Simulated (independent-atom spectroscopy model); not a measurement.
X-ray reflectivity of W / Al₂O₃

Simulated: specular X-ray reflectivity by Parratt recursion with Névot-Croce roughness and Henke factors; no beam divergence or background; θ is the grazing angle of incidence, not 2θ. Photon energy 8047.8 eV; layers from the top.

| layer | density (g/cm³) | thickness (nm) | roughness of its top (nm) |
| --- | --- | --- | --- |
| W | 18.87 | 5.26 | 0.36 |
| Al₂O₃ | 3.95 | substrate | 0.82 |

```csv
θ (°),log₁₀ R
0.1,-0.01
0.15,-0.02
0.2,-0.03
0.25,-0.04
0.3,-0.08
0.35,-0.12
0.4,-0.18
0.45,-0.24
0.5,-0.33
0.55,-0.44
0.6,-0.58
0.65,-0.75
0.7,-0.95
0.75,-1.18
0.8,-1.45
0.85,-1.77
0.9,-2.12
0.95,-2.48
1,-2.70
1.05,-2.70
1.1,-2.62
1.15,-2.56
1.2,-2.54
1.25,-2.55
1.3,-2.60
1.35,-2.68
1.4,-2.77
1.45,-2.89
1.5,-3.02
1.55,-3.17
1.6,-3.31
1.65,-3.45
1.7,-3.56
1.75,-3.65
1.8,-3.70
1.85,-3.74
1.9,-3.77
1.95,-3.80
2,-3.84
2.05,-3.89
2.1,-3.95
2.15,-4.01
2.2,-4.08
2.25,-4.16
2.3,-4.24
2.35,-4.32
2.4,-4.39
2.45,-4.47
2.5,-4.54
2.55,-4.60
2.6,-4.66
2.65,-4.72
2.7,-4.78
2.75,-4.84
2.8,-4.90
2.85,-4.96
2.9,-5.02
2.95,-5.09
3,-5.15
3.05,-5.21
```

The reflectivity stays below one half from 0.5° on. Away from its ends the grid shows 1 minimum deeper than 0.02 in log₁₀ R, and log₁₀ R is -5.2 at 3.05°.
